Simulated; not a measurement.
LaN (rock salt, space group No. 225) under volume change, the unnamed program at the PBEsol level (PAW), scaled uniformly.

| V (Å³/atom) | E − E(relaxed) (meV/atom) | P (GPa) |
|---|---|---|
| 16.479 | 68.2 | 14.30 |
| 17.022 | ? | ? |
| 17.565 | 7.0 | 4.26 |
| 18.109 | 0.0 | 0.00 |
| 18.652 | 6.3 | -3.65 |
| 19.195 | 24.1 | -6.76 |
| 19.739 | ? | ? |

**Question.** Some entries are withheld; supply them.

**Answer.** 
- 19.739, E − E(relaxed) (meV/atom): 51.7
- 19.739, P (GPa): -9.47
- 17.022, E − E(relaxed) (meV/atom): 29.2
- 17.022, P (GPa): 8.86

**Question.** What does a third-order Birch–Murnaghan fit give for V₀, B₀ and B′?

**Answer.** V₀ = 18.11 Å³/atom, B₀ = 129 GPa, B′ = 3.5.

Space group Fm-3m (rock salt). The start of the workflow was typed in or built on a structure type; the Crystallography Open Database files this formula in space group No. 225, but the cells were not matched. Whether it is the stable phase at ambient conditions was not checked. Symmetry was held in the PBEsol relaxation. At this level the phase is dynamically unstable (imaginary phonons). Scalar-relativistic: spin–orbit coupling is off unless named, which matters more the heavier the elements.

Potentials: the earlier of the program's two PAW sets. The files were generated under PBE; for other functionals the program regenerates the frozen cores, and for LDA and PBEsol the local potential too.
